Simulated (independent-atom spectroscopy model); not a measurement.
Calculated: specular X-ray reflectivity by Parratt recursion with Névot-Croce roughness and Henke factors; no beam divergence or background; θ is the grazing angle of incidence, not 2θ. Photon energy 17479.3 eV (λ = 0.7093 Å).

Question: A film of MgO lies on InP (density 4.81 g/cm³, roughness 0.87 nm). What thickness, density and surface roughness give this curve?

(θ (°), log₁₀ R): (0.080, 0.00), (0.110, -0.01), (0.140, -1.30), (0.170, -1.24), (0.200, -1.87), (0.230, -2.83), (0.260, -2.49), (0.290, -2.53), (0.320, -2.98), (0.350, -3.55), (0.380, -3.34), (0.410, -3.32), (0.440, -3.63), (0.470, -4.09), (0.500, -4.03), (0.530, -3.97), (0.560, -4.17), (0.590, -4.53), (0.620, -4.62), (0.650, -4.56), (0.680, -4.68), (0.710, -4.94), (0.740, -5.11), (0.770, -5.11), (0.800, -5.18), (0.830, -5.38), (0.860, -5.56), (0.890, -5.62), (0.920, -5.69), (0.950, -5.83), (0.980, -6.01), (1.010, -6.11), (1.040, -6.19), (1.070, -6.31), (1.100, -6.47), (1.130, -6.59), (1.160, -6.70), (1.190, -6.81), (1.220, -6.95), (1.250, -7.08), (1.280, -7.20), (1.310, -7.32), (1.340, -7.45), (1.370, -7.59), (1.400, -7.72), (1.430, -7.85), (1.460, -7.98), (1.490, -8.12), (1.520, -8.26), (1.550, -8.39), (1.580, -8.53), (1.610, -8.67), (1.640, -8.81), (1.670, -8.96)

Answer: The curve was made with thickness 15.5 nm, density 3.04 g/cm³ and roughness 0.52 nm. In a fit the fringe spacing fixes the thickness, the fringe contrast the density (the film is lighter than the substrate, whose critical angle can dominate), and the decay at high angle the roughness. Three successive clear minima on this grid, from 0.35° to 0.62°, give λ/(2Δsin θ) ≈ 15 nm without a refraction correction.
